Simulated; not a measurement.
Task: Monolayer Rh (flat triangular-type, P6/mmm in the vacuum cell, 1 atoms) is relaxed with r²SCAN+D4 (plane waves, PAW). What in-plane lattice constant results?

Result: a = 2.550 Å.

Electronic character: metallic. Work function: 5.61 eV. Magnetic order: ferromagnetic. Net moment: 1.28 μB per atom.

The layer was typed in or built on a layer type; whether it exists free-standing was not checked. It is flat by the symmetry kept. Symmetry was held in the r²SCAN+D4 relaxation; whether a distortion lowers the energy is not shown. Magnetic state: ferromagnetic, chosen from 2 collinear starts compared on coarse meshes (ties went to the first, and starts can fall back to one state), not a proven ground state. Other orbital occupations within this spin state were not tried. The pairwise dispersion correction was not fitted to metals.

Potentials: the later of the program's two PAW sets.
